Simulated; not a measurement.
HfSi$_{2}$ in space group Cmcm (No. 63; Si on 4c, Hf on 4c, Si on 4c) under volume change, plane-wave PAW PBE, shape and atoms relaxed at each volume.

```
V (Å³/atom)  E − E(relaxed) (meV/atom)     P (GPa)
-----------  -------------------------  ----------
14.910                            61.7       14.41
15.402                            26.2        8.90
15.893                             6.3        4.17
16.385                             0.0        0.01
16.876                      (withheld)  (withheld)
17.368                            21.3       -6.60
17.859                      (withheld)  (withheld)
```

Q: Complete the blanks.

A: 
- 16.876, E − E(relaxed) (meV/atom): 5.6
- 16.876, P (GPa): -3.55
- 17.859, E − E(relaxed) (meV/atom): 45.6
- 17.859, P (GPa): -9.21

Q: What does a third-order Birch–Murnaghan fit give for V₀, B₀ and B′?

A: V₀ = 16.39 Å³/atom, B₀ = 127 GPa, B′ = 3.9.

Symmetry was held in the PBE relaxation; of distortions, only those at the zone centre were tested. The run is not spin-polarised. Spin–orbit coupling is left out wherever it is not named.

Potentials: the later of the program's two PAW sets.
